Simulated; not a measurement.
# Polymorphs of RbNa2

Method: DFT PBE, scalar-relativistic, plane waves, PAW. All cells share a 420 eV cutoff and Γ-centred k meshes spaced at most about 0.3 Å⁻¹ (about 0.25 or finer for metals, 2π included). No spin polarisation.

The zero of energy is the elements' standard structures at the same level; no fitted shifts are applied.

Temperature and zero-point effects are left out. Only the structures computed here compete, so a lower one can exist. For metals, differences of a few meV/atom aren't resolved.

Invented guesses were relaxed alike, and ends that match in structure were merged. ΔE counts from the first row. Coordination counts all near atoms (those within 1.25 times the shortest distance at each site; a plus sign parts nearer from farther groups; a slash parts the counts of unlike sites). The ends were matched against large subsets of the Crystallography Open Database and the Materials Project, so a missing match doesn't prove that a structure is unreported.

| # | reached from | type and space group | atoms | Å³/atom | coordination | ΔE (meV/atom) | gap on mesh (eV) | in databases |
| --- | --- | --- | --- | --- | --- | --- | --- | --- |
| 1 | ZnCl2 type (P4_2/nmc), changed on relaxing | I4/mmm (No. 139) | 3 | 57.6 | Rb 8+4, Na 4 | 0 | 0.00 | no match |
| 2 | Dy2C type (R-3m) | R-3m (No. 166) | 3 | 53.7 | Rb 12, Na 3+9 | 5 | 0.00 | no match |
| 3 | random cell | P6/mmm (No. 191) | 6 | 52.2 | Rb 5+6, Na 1+6/11 | 8 | 0.00 | no match |
| 4 | random cell | P4/nmm (No. 129) | 6 | 58.3 | Rb 2, Na 4/4+2 | 31 | 0.00 | no match |
| 5 | Ga2Cu type (P4/mmm) | P4/mmm (No. 123) | 3 | 56.9 | Rb 12, Na 1+4 | 60 | 0.00 | no match |
| 6 | random cell | fluorite, Fm-3m (No. 225) | 3 | 66.4 | Rb 8, Na 4+6 | 153 | 0.00 | no match |

The first two are tied within the noise. The first: Space group I4/mmm (No. 139), tetragonal, a = 4.879 Å, c = 14.528 Å. Around Rb lie 8 Na at 4.38 Å and 4 Rb at 4.88 Å; around Na lie 4 Na at 3.45 Å and 4 Rb at 4.38 Å. Its energy over the elements is +0.07 eV/atom. It can't be a ground state, since the elements alone are lower. An observed structure of this formula, if there is one, may be missing.

```
Rb Na
1.0
    -2.43968    2.43968    7.26408
     2.43968   -2.43968    7.26408
     2.43968    2.43968   -7.26408
Rb Na
1 2
Direct
  0.00000 0.00000 0.00000
  0.75000 0.25000 0.50000
  0.25000 0.75000 0.50000
```

The second: Space group R-3m (No. 166), trigonal, a = 4.325 Å, c = 29.815 Å. Rb is surrounded by 6 Rb at 4.33 Å and 6 Na at 4.38 Å; Na has 3 Na at 3.72 Å, 6 Na at 4.33 Å and 3 Rb at 4.38 Å. Counting all near atoms, the first has Rb 8+4, Na 4 and the second has Rb 12, Na 3+9. Cells relaxed within their symmetry can be saddle points.

Space group R-3m:H (No. 166). a = 4.325 Å, b = 4.325 Å, c = 29.815 Å, α = 90.00°, β = 90.00°, γ = 120.00°
```tsv
atom	site	symmetry	x	y	z
Rb	3a	-3m	0.0000	0.0000	0.0000
Na	6c	3m	0.0000	0.0000	0.2128
```
